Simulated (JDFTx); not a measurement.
System: Si(1 0 -1 0) (P6_3/mmc bulk; lattice of mp-165, not re-optimised at this level), 1x1 cell of 12 atoms in 6 planes, area 24.26 Å² a face, 7.7 Å between the outermost planes in a cell 23.7 Å high; k mesh 6×4×1, Fermi width 0.003 Ha, no spin polarisation. This isn't the element's usual form at ambient conditions. Neither spin polarisation nor a larger cell was tried.

Computed with JDFTx (a modified build): PBE, GBRV ultrasoft potentials, plane waves to 20/100 Ha. Vacuum. The outer atoms relax from bulk positions, keeping the cell's symmetry; the lattice is not PBE's own optimum in this code, and that strain can shift the moves by a few hundredths of an ångström. Input:

```
lattice \
  7.2401451368 0.0000000000 0.0000000000 \
  0.0000000000 11.9669174513 0.0000000000 \
  0.0000000000 0.0000000000 44.7865091536
coords-type Lattice
ion Si 0.7500000000 0.9369900000 -0.1633343320 1
ion Si 0.7500000000 0.5630100000 -0.1633343320 1
ion Si 0.2500000000 0.0630100000 -0.1166673800 1
ion Si 0.2500000000 0.4369900000 -0.1166673800 1
ion Si 0.2500000000 0.9369900000 -0.0233334760 0
ion Si 0.2500000000 0.5630100000 -0.0233334760 0
ion Si 0.7500000000 0.0630100000 0.0233334760 0
ion Si 0.7500000000 0.4369900000 0.0233334760 0
ion Si 0.7500000000 0.9369900000 0.1166673800 1
ion Si 0.7500000000 0.5630100000 0.1166673800 1
ion Si 0.2500000000 0.0630100000 0.1633343320 1
ion Si 0.2500000000 0.4369900000 0.1633343320 1
ion-species pseudo/si_pbe_v1.upf
elec-cutoff 20 100
elec-ex-corr gga-PBE
coulomb-interaction Slab 001
coulomb-truncation-embed 0 0 0
kpoint-folding 6 4 1
elec-smearing Fermi 0.003
lcao-params 10
elec-n-bands 30
converge-empty-states yes
electronic-scf nIterations 100 energyDiffThreshold 1e-07
ionic-minimize nIterations 10 energyDiffThreshold 1e-5 knormThreshold 4e-4
dump-name vac.$VAR
dump End State Ecomponents EigStats BandEigs Forces ElecDensity IonicPositions Fillings Kpoints Dtot
```

### Question
How far do the free atoms of the upper face move along the normal, and how much energy is released?

### Answer
Si (atom 11) -0.15 Å, Si (atom 12) -0.15 Å, Si (atom 9) 0.03 Å, Si (atom 10) 0.03 Å (positive: outward). The free energy falls by 0.346 eV per cell, 114 mJ/m².
